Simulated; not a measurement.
FeGe:
```cif
data_Fe4Ge4
_chemical_formula_sum 'Ge4 Fe4'
_space_group_name_H-M_alt 'P 1'
_space_group_IT_number 1
_cell_length_a 4.72032
_cell_length_b 4.72032
_cell_length_c 4.72032
_cell_angle_alpha 90.000
_cell_angle_beta 90.000
_cell_angle_gamma 90.000
loop_
_space_group_symop_operation_xyz
  'x, y, z'
loop_
_atom_site_label
_atom_site_type_symbol
_atom_site_fract_x
_atom_site_fract_y
_atom_site_fract_z
_atom_site_occupancy
Ge1 Ge 0.84471 0.84471 0.84471 1
Ge2 Ge 0.65529 0.15529 0.34471 1
Ge3 Ge 0.34471 0.65529 0.15529 1
Ge4 Ge 0.15529 0.34471 0.65529 1
Fe1 Fe 0.13447 0.13447 0.13447 1
Fe2 Fe 0.36553 0.86553 0.63447 1
Fe3 Fe 0.63447 0.36553 0.86553 1
Fe4 Fe 0.86553 0.63447 0.36553 1
```
Starting moments (μB, in the order of the atoms Ge Ge Ge Ge Fe Fe Fe Fe): -0.2 -0.2 -0.2 -0.2 2.3 2.3 2.3 2.3.

This is the r²SCAN-relaxed structure.

Question: All from the unnamed program at the r²SCAN level (PAW), unless another level is named. Estimate the electronic character.

Answer: metallic (no gap).

Question: What about the formation energy from the elements (no fitted shifts)?

Answer: 0.12 eV/atom.

Question: Next, the density of states at the Fermi level?

Answer: 0.50 states/eV per atom (mean over ±0.08 eV).

Space group P2_13. Symmetry was held in the r²SCAN relaxation. Magnetic state: ferromagnetic, chosen from 5 collinear starts compared on coarse meshes (ties went to the first, and starts can fall back to one state), not a proven ground state. Other orbital occupations within this spin state were not tried. For itinerant 3d metals, meta-GGAs of the SCAN family and hybrids are commonly reported to give too large moments. The references are the lowest solids computed at this level, not always the standard phases. Spin–orbit coupling is left out wherever it is not named.

Potentials: the later of the program's two PAW sets.
